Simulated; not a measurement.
One crystal and one scan (energy against volume) at two levels, PBE-D3(BJ) (plane waves to 420 eV, PAW, scalar-relativistic) and r2SCAN+rVV10 (plane waves to 500 eV, PAW, scalar-relativistic), each from its own relaxed cell and on its own mesh.

The crystal is hypothetical Ta2N (anti-CdI2 type); the cell is scaled evenly about its relaxed volume V₀.

The energy includes the smearing's −TS. Spin-orbit coupling is left out, though Ta is heavy. Ta2N is run without spin polarisation. Ta2N was placed on the CdI2 prototype; in this space group it isn't among the measured cells at hand, so it is a hypothetical phase, unless it forms under other conditions. Ta2N was relaxed with its symmetry unable to fall. With the shape held, the modulus is that of even scaling; a crystal free to change shape is softer. Both scans cover V/V₀ from 0.900 to 1.100.

```tsv
quantity	run 1	run 2
Lattice constant a (Å)	3.075	3.067
Lattice constant c (Å)	4.851	4.884
Relaxed volume (Å³/atom)	13.24	13.26
Pressure at the smallest volume (GPa)	38.2	39.3
Energy cost of the largest compression (meV/atom)	144	148
Energy cost of the largest expansion (meV/atom)	100	104
Bulk modulus at fixed cell shape B₀ (third-order Birch-Murnaghan fit) (GPa)	287.5	297.1
Pressure for 5 % compression (fit) (GPa)	16.5	17.0
```

Task: Which run is which level?

Result: Run 1 is PBE-D3(BJ), run 2 is r2SCAN+rVV10. PBE-D3(BJ) gives the higher value for: lattice constant a. PBE-D3(BJ) gives the lower value for: lattice constant c; pressure at the smallest volume; energy cost of the largest compression; energy cost of the largest expansion; bulk modulus at fixed cell shape B₀; pressure for 5 % compression. They agree on: relaxed volume (within 0.6 %).

(A scan under strain: stresses follow from slopes of the energy per volume, elastic moduli from its curvatures.)
